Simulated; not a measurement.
## Fe3Br: settings compared

Launch command:

```bash
dft run input.yaml --threads 1 --pin off --max-ram 2560MiB --backend cpu --events-out ev --progress --plain --runs-dir out
```

input.yaml:

```yaml
crystal:
  lattice:
    - [4.058, 0.0, 0.0]
    - [0.0, 4.058, 0.0]
    - [0.0, 0.0, 4.058]
  atoms:
    - { symbol: Fe, position: [0.0, 0.5, 0.5] }
    - { symbol: Fe, position: [0.5, 0.0, 0.5] }
    - { symbol: Fe, position: [0.5, 0.5, 0.0] }
    - { symbol: Br, position: [0.0, 0.0, 0.0] }
  symmetry: { tolerance: 0.0003 }
kpoints:
  mp_grid: { grid: [5, 5, 5], shift: [0, 0, 0] }
magnetization:
  spin_polarized: false
scf:
  occupations: { method: fermi_dirac, width: 0.0261 }
hamiltonian:
  pseudopotentials: { kind: paw }
  xc: r2scan
basis:
  ecutwfc: 500
output:
  forces: true
  stress: true
  eigenvalues: true
```

Origin of the cell: a known structure type with other elements, at an estimated volume, so it need not be a known compound.

Output of this run (shortened):

```
SCF iter   1: F=—  HF=-16241.028000 eV  Δρ=1.58e-2  dr2=9.83e-2  dr2_τ=5.96e-2
SCF iter   2: F=—  HF=-16241.169155 eV  Δρ=8.65e-3  dr2=2.01e-2  dr2_τ=1.20e-3
SCF iter   3: F=—  HF=-16241.169320 eV  Δρ=5.81e-3  dr2=1.04e-2  dr2_τ=4.08e-4
SCF iter   4: F=—  HF=-16241.170398 eV  Δρ=2.95e-3  dr2=2.91e-3  dr2_τ=4.62e-5
SCF iter   5: F=—  HF=-16241.171074 eV  Δρ=1.65e-3  dr2=1.21e-3  dr2_τ=2.74e-5
SCF iter   6: F=—  HF=-16241.171264 eV  Δρ=1.51e-3  dr2=1.12e-3  dr2_τ=1.17e-5
SCF iter   7: F=—  HF=-16241.171103 eV  Δρ=2.00e-4  dr2=3.26e-5  dr2_τ=1.32e-6
SCF iter   8: F=—  HF=-16241.171099 eV  Δρ=1.31e-4  dr2=9.21e-6  dr2_τ=1.80e-7
SCF iter   9: F=—  HF=-16241.171099 eV  Δρ=4.36e-5  dr2=6.41e-7  dr2_τ=1.87e-8
SCF iter  10: F=-16241.171099 eV  HF=-16241.171099 eV  Δρ=9.72e-6  dr2=1.73e-8  dr2_τ=7.42e-10
SCF 1 converged in 10 iterations: F = -16241.171099 eV  dr2 = 1.73e-8
SCF converged after 10 iterations
Free energy (F): -16241.171099 eV
Harris-Foulkes:  -16241.171099 eV  (|F-HF|=7.83e-9)
Internal energy: -16241.140792 eV  (E = F + TS)
E sigma→0 (E₀):  -16241.155946 eV
Entropy (-TS):   -0.030307 eV (-7.577 meV/atom)
Fermi energy:    11.890368 eV
--- Per-component energies (eV) ---
  E_band       = -961.380469
  E_kinetic    = 1170.298687
  E_local      = -8216.013727  (includes V_loc(G=0)·N_el)
  E_nonlocal   = 749.401442
  E_hartree    = 3439.555895
  E_xc         = -577.116890
  E_vxc        = -599.453130  (∫ρ·V_xc dr)
  E_paw        = -6411.421725  (= ΣΔE_a)
  E_vpaw       = -985.292803  (= ΣTr[D̂ρ^β])
  E_aug_tail   = 0.000798  (compensation charges beyond the density's cutoff)
  E_vtau       = 40.557960  (kinetic-family band-sum trace: ∫τ·v_τ [+ j·A + Jᵃ·Aᵃ] dr)
  E_ewald      = -6394.818653
  E_core_change = -1.026619  (= ΣΔE_core)
  E_smearing   = -0.030307  (= −TS)
  Σ components = -16241.171099   (vs F -16241.171099, Δ=0.00e0)
--- Forces (eV/Å), atoms counted from 1 ---
  atom   1  Fe     0.000000    -0.000000     0.000000
  atom   2  Fe     0.000000    -0.000000     0.000000
  atom   3  Fe     0.000000    -0.000000     0.000000
  atom   4  Br    -0.000000     0.000000    -0.000000
  max |Σ_I F_I| component: 0.0 eV/Å
--- Stress (GPa, compression-positive) ---
      -28.132935       0.000000       0.000000
        0.000000     -28.132935       0.000000
        0.000000       0.000000     -28.132935
  P = ⅓ Tr σ = -28.1329 GPa (-281.329 kbar)
```

The same input was run again with these changes:

1. `scf.convergence.dr2_threshold` default → 1.0e-11
2. `kpoints.mp_grid.grid` [5, 5, 5] → [2, 2, 2]; `scf.eigensolver.kind` default → davidson
3. `scf.convergence.dr2_threshold` default → 0.0001
4. `scf.occupations` { method: fermi_dirac, width: 0.0261 } → { method: fermi_dirac, width: 2.0 }; `scf.max_iter` default → 100

```csv
run,end,SCF iterations,P (GPa),max force component (eV/Å),gap on mesh (eV),moment (μB),ΔE(σ→0) (meV/atom)
base,converged,10,-28.13,0.000,–,–,0
1,converged,14,-28.13,0.000,–,–,0.00
2,converged,14,-27.67,0.000,–,–,-157.67
3,converged,8,-28.14,0.000,–,–,0.00
4,converged,10,14.73,0.000,–,–,-2464.03
```

Energies are compared only where functional, datasets, charge and starting cell are the same.

Not properties of the system: run 2 (too coarse or loose: `kpoints.mp_grid.grid` = [2, 2, 2]), run 4 (a smearing of electronvolts).

Caveats of the base run: no spin polarisation, so a magnetic state may lie lower; the given cell is far from equilibrium, with atoms too close or a volume far off; the k mesh is coarse if the cell is a metal.

Run 3: the SCF threshold is loose for forces.
Run 4: wide smearing.

The base run took 3.1 s on 1 thread of Intel(R) Xeon(R) Platinum 8488C (Sapphire Rapids) (shared host), peak memory 0.5 GiB, from the program's own first density.
